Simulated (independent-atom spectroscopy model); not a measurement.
## Microprobe k-ratios of CeAs₂Rh₂

Material: CeAs₂Rh₂, density 9.035 g/cm³ (from a DFT-relaxed cell). k-ratios are calculated against notional pure-element standards by Monte Carlo with 8000 tracks; absorption is included, secondary fluorescence is not, and H to Be give no line.

Beam 10 keV at normal incidence, take-off angle 40°.

```
 line  mass share (%)  k-ratio  k / mass fraction  escaping fraction  mean depth (nm)
Ce Lα            28.3    0.255               0.90               0.96               68
As Lα            30.2    0.232               0.77               0.62              100
Rh Lα            41.5    0.396               0.95               0.88               89
```

Run: 0.51 s of CPU time on 1 thread of Intel(R) Xeon(R) Processor @ 2.60GHz (shared host), peak memory 0.87 GiB. The time includes the standards where they had not yet been cached.
